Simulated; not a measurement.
Input and command of a calculation (plane waves; scalar-relativistic PAW potentials unless the input names others):

```yaml
crystal:
  lattice:
    - [3.8428981982, 0.0, 0.0]
    - [0.0, 3.8428981982, 0.0]
    - [0.0, 0.0, 8.081775187]
  atoms:
    - { symbol: Li, position: [0.0, 0.0, 0.0] }
    - { symbol: Li, position: [0.5, 0.5, 0.0] }
    - { symbol: Li, position: [0.0, 0.5, 0.3886403914] }
    - { symbol: Li, position: [0.5, 0.0, 0.6113596086] }
    - { symbol: Sb, position: [0.0, 0.5, 0.7444674371] }
    - { symbol: Sb, position: [0.5, 0.0, 0.2555325629] }
basis:
  ecutwfc: 420
kpoints:
  mp_grid: { grid: [10, 10, 6] }
hamiltonian:
  xc: pbe
scf:
  occupations: { method: gaussian, width: 0.1 }
  max_iter: 50
output:
  forces: true
  eigenvalues: true
  stress: true
relax:
  adjacent_minimum: "off"
  f_tol: 0.01
  max_steps: 80
  cell: { stress_tol: 0.05 }
ENCUT: 400
```

```bash
dft run input.yaml --threads 1 --pin off --max-ram 2560MiB --backend cpu --events-out ev --progress --plain --runs-dir out
```

Q: What will the program do with this input?

A: The program refuses it, because of a keyword of another program (ENCUT: not typed → 400). Without that key it is accepted.

Abridged log:
```
Error: YAML parse error: error: line 31 column 1: unknown field `ENCUT`, expected one of crystal, accuracy, basis, kpoints, hamiltonian, magnetization, projection, total_charge, correlation, batch, efield, external_charges, scf, relax, neb, saddle, md, ramp, phonons, dielectric, real_time, elastic, magnetic_configurations, gw, evaluate, workflow, output, checkpoint, execution
  --> <input>:31:1
   |
29 |   max_steps: 80
30 |   cell: { stress_tol: 0.05 }
31 | ENCUT: 400
   | ^ unknown field `ENCUT`, expected one of crystal, accuracy, basis, kpoints, hamiltonian, magnetization, projection, total_charge, correlation, batch, efield, external_charges, scf, relax, neb, saddle, md, ramp, phonons, dielectric, real_time, elastic, magnetic_configurations, gw, evaluate, workflow, output, checkpoint, execution
```